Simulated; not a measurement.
The relaxed structure here is a generated cell of Ta: the first start was made by placing the elements on the sites of a structure type, and the end was not matched to a known phase here, so it may be hypothetical. Known forms of Ta include space group No. 229.

A relaxed structure of Ta. Space group Cmcm (No. 63), AFLOW prototype A_oC4_63_c (A20). Computed with PBE (plane waves to 420 eV, PAW, scalar-relativistic).

```xyz
2
Lattice="1.3666 -2.7489 0.0000 1.3666 2.7489 0.0000 0.0000 0.0000 4.9716" Properties=species:S:1:pos:R:3 pbc="T T T"
Ta     1.3666    -2.0130     1.2429
Ta     1.3666     2.0130     3.7287
```

```yaml
volume_per_atom: 18.68 Å³
band_gap: zero (metallic)
Density of states at the Fermi level: about 1.2 states/eV/atom (0.05 eV Fermi–Dirac broadening, 19×19×10 k-mesh)
shortest_distances: Ta–Ta 2.73 Å
k-mesh: 19×19×10
```

Band energies at high-symmetry points (eV from the Fermi level; labels of this space group; no spin-orbit coupling), from −5 eV up to 1.8 eV:

```tsv
point	energies
Γ	-4.63 -0.93 -0.75 0.44 1.01 1.23
Y	-3.83 -3.61 -2.34 -1.56 -1.41 -0.28
C0	-3.02 -2.58 -2.21 -1.04 -0.98 0.67 1.63
Σ0	-3.02 -2.58 -2.21 -1.04 -0.98 0.67 1.63
Z	-0.89 -0.89 -0.48 -0.48
A0	-2.68 -2.68 -1.69 -1.69 -0.72 -0.72
E0	-2.68 -2.68 -1.69 -1.69 -0.72 -0.72
T	-4.55 -4.55 -2.21 -2.21 0.86 0.86
```

No spin polarisation in the result.

The run could not lower the symmetry of its start; a shaken copy of this end point relaxes with PBE to Im-3m (No. 229), 0.21 eV/atom lower.
